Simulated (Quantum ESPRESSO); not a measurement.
```
CELL_PARAMETERS angstrom
      2.50270    -4.53170     0.00000
      2.50270     4.53170     0.00000
      0.00000     0.00000     8.18727
ATOMIC_POSITIONS crystal
  O  0.12525 0.64033 0.95157
  O  0.87475 0.35967 0.45157
  O  0.64033 0.12525 0.04843
  O  0.35967 0.87475 0.54843
  O  0.67027 0.32973 0.75000
  O  0.32973 0.67027 0.25000
  O  0.38920 0.38920 0.50000
  O  0.61080 0.61080 0.00000
  Si 0.42524 0.75950 0.06264
  Si 0.57476 0.24050 0.56264
  Si 0.75950 0.42524 0.93736
  Si 0.24050 0.57476 0.43736
```

The geometry is that of Materials Project entry mp-7648, symmetrised and not relaxed again.

### Question
What does norm-conserving PBEsol (Quantum ESPRESSO, 84 Ry, without SOC) give for the electronic structure near the Fermi level?

### Answer
The PBEsol gap is 5.60 eV and nearly direct: the edges lie at Z and Γ, the smallest direct gap within 0.02 eV of it. Another valence extremum on the path lies within 0.02 eV, too close to call. 

This is not the ordinary phase of the substance.

Letters of k points follow the standard setting of the lattice, whose axes may be ordered differently from the printed cell.
